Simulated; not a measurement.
Bi:
```
Bi
1.0
    3.26676     0.00000     0.00000
   -1.63338     2.82909     0.00000
    0.00000     0.00000    26.00000
Bi
1
Direct
  0.00000   0.00000   0.50000
```
The layer is periodic in x and y and isolated along z.

Relaxed with r²SCAN+D4.

Tabulate the total density of states from plane-wave PAW r²SCAN+D4.

States/eV per cell of 1 atom, means over 0.25 eV bins, energy of the bin centre from the Fermi level.

| E (eV) | total |
|---|---|
| -7.90 | 0.00 |
| -7.65 | 0.00 |
| -7.40 | 0.00 |
| -7.15 | 0.00 |
| -6.90 | 0.00 |
| -6.65 | 0.00 |
| -6.40 | 0.00 |
| -6.15 | 0.00 |
| -5.90 | 0.00 |
| -5.65 | 0.00 |
| -5.40 | 0.00 |
| -5.15 | 0.00 |
| -4.90 | 0.09 |
| -4.65 | 0.39 |
| -4.40 | 0.42 |
| -4.15 | 0.44 |
| -3.90 | 0.47 |
| -3.65 | 0.52 |
| -3.40 | 0.67 |
| -3.15 | 0.46 |
| -2.90 | 0.62 |
| -2.65 | 0.64 |
| -2.40 | 0.65 |
| -2.15 | 0.66 |
| -1.90 | 0.67 |
| -1.65 | 0.70 |
| -1.40 | 0.81 |
| -1.15 | 0.48 |
| -0.90 | 0.83 |
| -0.65 | 0.77 |
| -0.40 | 0.79 |
| -0.15 | 0.86 |
| 0.10 | 0.88 |
| 0.35 | 1.14 |
| 0.60 | 1.17 |
| 0.85 | 0.91 |
| 1.10 | 0.76 |
| 1.35 | 0.41 |
| 1.60 | 0.36 |
| 1.85 | 0.37 |
| 2.10 | 0.38 |
| 2.35 | 0.40 |
| 2.60 | 0.42 |
| 2.85 | 0.47 |
| 3.10 | 0.61 |
| 3.35 | 0.69 |
| 3.60 | 0.79 |
| 3.85 | 0.59 |
| 4.10 | 0.79 |
| 4.35 | 0.69 |

Space group P6/mmm (flat triangular-type). The layer was typed in or built on a layer type; whether it exists free-standing was not checked. It is flat by the symmetry kept. The r²SCAN+D4 relaxation kept the symmetry of its start; whether a distortion lowers the energy is not shown. The pairwise dispersion correction was not fitted to metals. Scalar-relativistic: spin–orbit coupling is off unless named, which matters more the heavier the elements.

Potentials: the later of the program's two PAW sets.
